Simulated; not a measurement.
MoAs$_{4}$Ge$_{2}$:
```yaml
crystal:
  lattice:
    - [3.68825, 0.00000, 0.00000]
    - [-1.84413, 3.19412, 0.00000]
    - [0.00000, 0.00000, 47.00000]
  atoms:
    - { symbol: As, position: [0.33333, 0.66667, 0.39172] }
    - { symbol: Ge, position: [0.66667, 0.33333, 0.41677] }
    - { symbol: As, position: [0.66667, 0.33333, 0.46881] }
    - { symbol: Mo, position: [0.00000, 0.00000, 0.50000] }
    - { symbol: As, position: [0.66667, 0.33333, 0.53119] }
    - { symbol: Ge, position: [0.66667, 0.33333, 0.58323] }
    - { symbol: As, position: [0.33333, 0.66667, 0.60828] }
```
The layer is periodic in x and y and isolated along z.

Relaxed with PBE. Special points in fractions of this cell's reciprocal vectors: Γ (0.000, 0.000, 0.000); M (0.500, 0.000, 0.000); K (0.333, 0.333, 0.000).

Task: List the band energies nearest the valence-band maximum at these points for plane-wave PAW PBE.

Result: In eV from the valence-band maximum; about four levels below and three above (degenerate sets whole), none deeper than 8.9 eV; points with the same levels are listed once.

```
k                          below                above
-  -----------------------------  -------------------
Γ  -0.26 -0.26 -0.24 -0.24 -0.02  1.92 1.95 2.81 2.81
M        -1.90 -1.14 -0.76 -0.73       1.04 1.23 1.26
K        -1.69 -1.61 -1.59 -0.08       0.46 0.72 1.62
```

Space group P-6m2 (MA2Z4 (prismatic core, outer Z over the empty site)-type). The layer was typed in or built on a layer type; whether it exists free-standing was not checked. The PBE relaxation kept the symmetry of its start; its stability against distortions is not shown here. The run is not spin-polarised. Scalar-relativistic: spin–orbit coupling is off unless named, which matters more the heavier the elements.

Potentials: the later of the program's two PAW sets.
